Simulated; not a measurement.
HgO (space group Pnma)

```yaml
crystal:
  lattice:
    - [6.61388, 0.00000, 0.00000]
    - [0.00000, 5.55467, 0.00000]
    - [0.00000, 0.00000, 3.58052]
  atoms:
    - { symbol: Hg, position: [0.61494, 0.75000, 0.74702] }
    - { symbol: Hg, position: [0.38506, 0.25000, 0.25298] }
    - { symbol: Hg, position: [0.88506, 0.25000, 0.24702] }
    - { symbol: Hg, position: [0.11494, 0.75000, 0.75298] }
    - { symbol: O, position: [0.86338, 0.75000, 0.07696] }
    - { symbol: O, position: [0.13662, 0.25000, 0.92304] }
    - { symbol: O, position: [0.63662, 0.25000, 0.57696] }
    - { symbol: O, position: [0.36338, 0.75000, 0.42304] }
```

The slice is a (100) plane (indices of the conventional cell) through the point (0.637, 0.250, 0.577) (fractional), spanned by u = [001] and v = [010] in vectors of this cell: u (3.58 Å) and v (5.55 Å, at 90° to u). It covers one period; positions are fractions (u, v).

Computed with PBEsol (plane waves to 420 eV, PAW, scalar-relativistic). k mesh 5×6×9. Near the nuclei the fields are pseudised (PAW); where an atom keeps semicore shells as valence, they peak there. HgO was relaxed with its symmetry unable to fall. Spin-orbit coupling is left out, though Hg is heavy.

Problem. Around which element is the density of the highest valence band (whole band, smooth part) largest on this plane?

Solution. O. Mean over a disc round each atom, of radius 0.45 times the shortest bond: O 0.109, Hg 0.012 e/Å³.

Problem. Around which element is the density of the lowest conduction band (whole band as if filled, smooth part) largest on this plane?

Solution. O. Mean over a disc round each atom, of radius 0.45 times the shortest bond: O 0.063, Hg 0.014 e/Å³.

Problem. Predict the map of the electrostatic potential energy of an electron, from the cell's mean on the slice.

Solution. 
| v \ u | 0.00 | 0.15 | 0.31 | 0.46 | 0.62 | 0.77 | 0.92 |
|---|---|---|---|---|---|---|---|
| 0.90 | x | x | 8.9 | 7.7 | 6.9 | 6.2 | x |
| 0.80 | 8.6 | 8.3 | 8.1 | 7.9 | 7.9 | 8.3 | 8.6 |
| 0.70 | 3.9 | <1.0 | 2.5 | 6.5 | 8.0 | 7.9 | 5.9 |
| 0.60 | <1.0 | x | x | 1.5 | 7.3 | 6.5 | <1.0 |
| 0.50 | x | x | x | <1.0 | 6.7 | 5.6 | <1.0 |
| 0.40 | <1.0 | x | x | 1.5 | 7.3 | 6.5 | <1.0 |
| 0.30 | 3.9 | <1.0 | 2.5 | 6.5 | 8.0 | 7.9 | 5.9 |
| 0.20 | 8.6 | 8.3 | 8.1 | 7.9 | 7.9 | 8.3 | 8.6 |
| 0.10 | x | x | 8.9 | 7.7 | 6.9 | 6.2 | x |
| 0.00 | x | x | 8.7 | 7.5 | 6.1 | 3.3 | x |

Values: electrostatic potential energy of an electron, from the cell's mean, in eV. Points within 0.8 Å of a nucleus are blanked (x), as the pseudised field means little there. Values under 1 eV are set to 1. The zero, the cell's mean, hangs on the PAW cores.
